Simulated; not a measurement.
TaAs:
```
CELL_PARAMETERS angstrom
     -1.73141     1.73141     5.86744
      1.73141    -1.73141     5.86744
      1.73141     1.73141    -5.86744
ATOMIC_POSITIONS crystal
  Ta 0.75017 0.25017 0.50000
  Ta 0.00017 0.00017 0.00000
  As 0.33243 0.83243 0.50000
  As 0.58243 0.58243 0.00000
```

PBE in a plane-wave PAW code gives no gap without spin–orbit coupling.

Q: What happens when spin–orbit coupling is switched on?

A: A gap of about 0.03 eV opens (the smaller of those on the k-mesh and on the standard path; no search for the edges was made).

Space group I4_1md. Symmetry was held in the PBE relaxation; of distortions, only those at the zone centre were tested. The run is not spin-polarised. A small band overlap can be real or an error of a semilocal functional.

Potentials: the later of the program's two PAW sets.
